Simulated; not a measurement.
According to LDA (plane waves, PAW), YbSi2Rh2 in the tetragonal phase (I4/mmm; Yb on 2a, Si on 4e, Rh on 4d) relaxes to a = 3.982 Å, c = 9.822 Å. Against the elements it lies at -1.10 eV/atom, with no fitted shifts.

Electronic character: metallic (no gap).

An equation-of-state fit gives a bulk modulus of 1590 kbar.

The first step of the workflow began from a Materials Project structure, measured or hypothetical; the Crystallography Open Database copy checked does not list it. Its standing as an ambient phase is unchecked. Symmetry was held in the LDA relaxation; whether a distortion lowers the energy is not shown. The run is not spin-polarised. The 4f shell is in the valence. No Hubbard U is applied. The references are the lowest solids computed at this level, not always the standard phases. Spin–orbit coupling is left out wherever it is not named.

Potentials: the later of the program's two PAW sets.
